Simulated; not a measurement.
Re3B, in the lowest among the structures calculated here: Cmcm (No. 63), oS16; a = 2.8814 Å, b = 9.3273 Å, c = 7.2698 Å, α = 90.00°, β = 90.00°, γ = 90.00°; Re 8f (0.000, 0.133, 0.565); Re 4c (0.000, 0.575, 0.250); B 4c (0.000, 0.254, 0.250). The numbers are results of PBEsol (plane waves to 420 eV, PAW, scalar-relativistic), not measurements. Element references, the lowest calculated here: Re (P6₃/mmc), B (R-3m).

Total energies (eV/atom, σ → 0; comparable only within this code, potentials and settings):

| phase | E (eV/atom) |
|---|---|
| Re3B (Cmcm) | -8091.332 |
| Re (P6₃/mmc) | -10737.248 |
| B (R-3m) | -152.668 |
| ReB2 (P6₃/mmc) | -3681.326 |

What is the formation energy of this Cmcm form of Re3B from the elements?

E_f = -8091.332 − [3 × (-10737.248) + 1 × (-152.668)] / 4 = -0.23 eV/atom (-0.9 eV per formula unit).

Is it stable against the other phases calculated?

Yes: the most favourable decomposition, Re3B → 0.5 ReB2 + 2.5 Re (Re P6₃/mmc, ReB2 P6₃/mmc), costs 0.06 eV/atom.

Over what range of chemical potentials is Re3B stable among the phases calculated here? Give the corners of its window as Δμ = μ − μ(element).


| in equilibrium with | Δμ(B) (eV) | Δμ(Re) (eV) |
|---|---|---|
| Re | -0.9 | 0.0 |
| ReB2 | -0.7 | -0.1 |

At every corner Σ nΔμ equals the formation energy, about -0.9 eV per formula unit; the corners carry the error of several atoms' energies, a few 0.01 eV.

Hull of the energies calculated here, no anion corrections, zero temperature, no zero-point energy; an uncalculated phase could lie lower. Values are rounded to 0.01 eV/atom. Spin-orbit coupling is missing from these energies, which matters for elements this heavy. The compounds carry no spin polarisation.
